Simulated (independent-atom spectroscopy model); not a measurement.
k-ratios are calculated against notional pure-element standards by Monte Carlo with 8000 tracks; absorption is included, secondary fluorescence is not, and H to Be give no line.

Question: At 10 keV and take-off angle 40° a compound of density 7.793 g/cm³ gives the k-ratios Ba Lα 0.310, Bi Mα 0.664. It holds only these elements. What is its simplest formula?

Answer: The composition follows by iterating the matrix correction: Ba₂Bi₃, with mass fractions Ba 30.5 %, Bi 69.5 %. The matrix corrections, mass fraction over k-ratio, are Ba 0.98, Bi 1.05; the escaping fractions of the generated X-rays are Ba 0.92, Bi 0.86.

Run: 0.34 s of CPU time on 1 thread of Intel(R) Xeon(R) Processor @ 2.60GHz (shared host), peak memory 0.87 GiB. The time includes the standards where they had not yet been cached.
